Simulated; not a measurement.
AgI (wurtzite, P6_3mc) at seven volumes, LDA in a plane-wave PAW code, the equilibrium cell scaled uniformly; only at the smallest volume did relaxation then change the shape and atomic positions. One row is withheld.

```json
[
 {"V (Å³/atom)": "29.094", "P (GPa)": "4.94", "gap on the k-mesh (eV)": "1.10"},
 {"V (Å³/atom)": "30.054", "P (GPa)": "3.00", "gap on the k-mesh (eV)": "1.11"},
 {"V (Å³/atom)": "31.013", "P (GPa)": "1.36", "gap on the k-mesh (eV)": "1.10"},
 {"V (Å³/atom)": "31.972", "P (GPa)": "0.00", "gap on the k-mesh (eV)": "1.09"},
 {"V (Å³/atom)": "32.931", "P (GPa)": "?", "gap on the k-mesh (eV)": "?"},
 {"V (Å³/atom)": "33.890", "P (GPa)": "-2.05", "gap on the k-mesh (eV)": "1.08"},
 {"V (Å³/atom)": "34.849", "P (GPa)": "-2.82", "gap on the k-mesh (eV)": "1.08"}
]
```

### Question
Fit the shown pressures and predict the withheld one.

### Answer
P = (3/2)B₀(x^(7/2) − x^(5/2))[1 + (3/4)(B′ − 4)(x − 1)] with x = (V₀/V)^(2/3). Least squares on the six rows gives V₀ = 31.979 Å³/atom, B₀ = 41.0 GPa, B′ = 5.16. At V = 32.931, x = 0.9806 and P = -1.12 GPa. The run itself gave -1.12 GPa.

### Question
Do the same for the gap.

### Answer
The gap hardly changes here: the neighbouring rows have 1.09 and 1.08 eV, so interpolation puts the withheld gap at 1.08 to 1.09 eV. The run gave 1.09 eV.

Symmetry was held in the LDA relaxation; phonons on a q-mesh show no instability. The run is not spin-polarised. Scalar-relativistic: spin–orbit coupling is off unless named, which matters more the heavier the elements.

Potentials: the earlier of the program's two PAW sets. The files were generated under PBE; for other functionals the program regenerates the frozen cores, and for LDA and PBEsol the local potential too.
